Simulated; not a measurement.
N (α-N2), relaxed with PBE (plane waves, PAW): a = b = c = 6.155 Å, α = β = γ = 90.00°.

| Quantity | Value |
|---|---|
| gap (eV) | 7.69 |

Q: The same phase is relaxed and computed with r²SCAN in the same code. What are the cell and these values now?

A: a = b = c = 5.7797 Å, α = β = γ = 90.00°.

* **gap (eV)**: 8.28

Relaxed far from the usual cell of the phase: N, α-N2 with PBE. Gas or liquid at ambient conditions: N, α-N2. Weakly bound layers, chains or molecules computed without a dispersion correction, so cells and soft constants are ill determined: N, α-N2 with PBE; N, α-N2 with r²SCAN. All cells were relaxed under the symmetry of their starts (and spin orders); stability against distortions was not tested throughout.

Potentials: the later of the program's two PAW sets.

The program is a plane-wave DFT code.
